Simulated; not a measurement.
The elements of this relaxed trial crystal are hidden behind letters.

```
lattice vectors (Å)
   1.7962    1.0370    5.6378
  -1.7962    1.0370    5.6378
   0.0000   -2.0741    5.6378
fractional positions
X 0.7583 0.7583 0.7583
X 0.2417 0.2417 0.2417
Z 0.0000 0.0000 0.0000
```

Level of theory: DFT PBE, scalar-relativistic, plane waves, PAW. Settings of the last relaxation (3-atom cell): 420 eV, 12×12×12 k points, Gaussian smearing of 0.10 eV, no spin polarisation.

| Property | Result |
| --- | --- |
| Space group | R-3m (No. 166) |
| Conventional cell | a = 3.592 Å, c = 16.914 Å |
| Volume per atom | 21.00 Å³ |
| Density | 2.13 g/cm³ |
| Formation energy | −0.77 eV/atom |
| Gap on the 12×12×12 mesh of the 3-atom cell | 0 eV (a metal) |

Energies are uncorrected and count from the elements' standard states at the same level.

Question: X is an s-block element of period 3 and Z is a p-block element of period 3. Which elements are they?

Answer: X = Mg, Z = S, so the formula is Mg2S, here in the anti-cadmium chloride type. Density times volume gives a mean mass of 2.13 × 21.00/1.6605 = 26.9 u per atom, and this set has 26.9 u. Among the elements that the hints allow, noble gases aside, only these give it. Mg has 3 S at 2.59 Å; S has 6 Mg at 2.59 Å.

A later test with randomly moved atoms came back to the same energy, though modes that don't fit the test's cell weren't probed. Another cell of the same search, in P-3m1, lies 69 meV/atom lower, so this cell isn't the stable form at this level.

Run times: 3 of the runs behind this (PBE cell relaxation; inputs of 3 to 6 atoms) needed 7.1 to 30 s of wall time each, on one thread of Intel Xeon 6975P-C (Granite Rapids). Launch command: `dft run input.yaml --threads 1 --pin off --max-ram 2560MiB --backend cpu --events-out ev --progress --plain --runs-dir out`. The hosts were shared with other jobs. The program was a development build.
